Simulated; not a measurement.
Total density of states per atom from r²SCAN+D4 (plane waves, PAW), in 0.25 eV bins, energy from the Fermi level:

(E (eV), states/eV/atom): (-3.05, 0.00); (-2.80, 0.10); (-2.55, 0.11); (-2.30, 0.13); (-2.05, 0.14); (-1.80, 0.64); (-1.55, 0.94); (-1.30, 1.68); (-1.05, 2.23); (-0.80, 1.89); (-0.55, 1.40); (-0.30, 1.32); (-0.05, 2.01); (0.20, 1.36); (0.45, 2.70); (0.70, 3.16); (0.95, 2.64); (1.20, 3.02); (1.45, 4.30); (1.70, 8.49); (1.95, 16.4)

**Question.** Pick the material that matches.
A) Pd, flat triangular-type layer
B) Pt, flat triangular-type layer
C) La, flat triangular-type layer
D) Ag, flat triangular-type layer

**Answer.** C, La, flat triangular-type layer

Space group P6/mmm (flat triangular-type). The layer was typed in or built on a layer type; whether it exists free-standing was not checked. It is flat by the symmetry kept. The r²SCAN+D4 relaxation kept the symmetry of its start; its stability against distortions is not shown here. The final state is ferromagnetic, the only order run, not a proven ground state. Other orbital occupations within this spin state were not tried. The pairwise dispersion correction was not fitted to metals. Spin–orbit coupling is left out wherever it is not named.

Potentials: the later of the program's two PAW sets.
